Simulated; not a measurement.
Consider the following.

FeS$_{2}$:
```xyz
12
Lattice="5.4220 0.0000 0.0000 0.0000 5.4220 0.0000 0.0000 0.0000 5.4220" Properties=species:S:1:pos:R:3 pbc="T T T"
Fe     0.0000     0.0000     0.0000
Fe     2.7110     0.0000     2.7110
Fe     2.7110     2.7110     0.0000
Fe     0.0000     2.7110     2.7110
S      2.1064     2.1064     2.1064
S      0.6046     3.3156     4.8173
S      4.8173     0.6046     3.3156
S      3.3156     4.8173     0.6046
S      3.3156     3.3156     3.3156
S      4.8173     2.1064     0.6046
S      0.6046     4.8173     2.1064
S      2.1064     0.6046     4.8173
```

This is the HSE06-relaxed structure.

Problem. All from the unnamed program at the HSE06 level (PAW), unless another level is named. Give the smallest direct gap on the standard path.

Solution. 2.73 eV.

Problem. Predict the band gap.

Solution. 2.69 eV (indirect).

Problem. Predict the conduction-band minimum.

Solution. at Γ.

Space group Pa-3. The HSE06 relaxation kept the symmetry of its start. The workflow began spin-polarised and lost its moments. The hybrid was solved on a coarse mesh, the path and, where they were found, the r²SCAN edge points; its band edges are the extreme levels among these.

Potentials: the later of the program's two PAW sets.
